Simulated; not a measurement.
The relaxed structure here is a generated cell of Te2Mo: the first start was made by a random draw of sites in a space group, and the end was not matched to a known phase here, so it may be hypothetical. Known forms of Te2Mo include space group No. 194.

One stationary structure of Te₂Mo. Space group C2/m (No. 12). Computed with r2SCAN (plane waves to 500 eV, PAW, scalar-relativistic).

```cif
data_Mo2Te4
_chemical_formula_sum 'Mo2 Te4'
_space_group_name_H-M_alt 'P 1'
_space_group_IT_number 1
_cell_length_a 4.87848
_cell_length_b 4.87990
_cell_length_c 7.11446
_cell_angle_alpha 99.563
_cell_angle_beta 101.827
_cell_angle_gamma 117.304
loop_
_space_group_symop_operation_xyz
  'x, y, z'
loop_
_atom_site_label
_atom_site_type_symbol
_atom_site_fract_x
_atom_site_fract_y
_atom_site_fract_z
_atom_site_occupancy
Mo1 Mo 0.19541 0.01566 0.21122 1
Mo2 Mo 0.80459 0.98434 0.78878 1
Te1 Te 0.16752 0.68478 0.85224 1
Te2 Te 0.60141 0.76243 0.36379 1
Te3 Te 0.83248 0.31522 0.14776 1
Te4 Te 0.39859 0.23757 0.63621 1
```

| Quantity | Value |
|---|---|
| Volume per atom | 23.43 Å³ |
| Band gap | no gap (metallic) |
| Density of states at the Fermi level | about 0.79 states/eV/atom (0.05 eV Fermi–Dirac broadening, 11×11×7 k-mesh) |
| Shortest distances | Mo–Te 2.73 Å; Mo–Mo 3.15 Å; Te–Te 3.19 Å |
| k-mesh | 11×11×7 |

The calculation was run without spin polarisation, so magnetic order was not tested.

It was reached from a disturbed copy of a Fm-3m (No. 225) cell (AFLOW prototype AB2_cF12_225_a_c (C1, as in CaF2)), against which it lies -0.10 eV/atom.
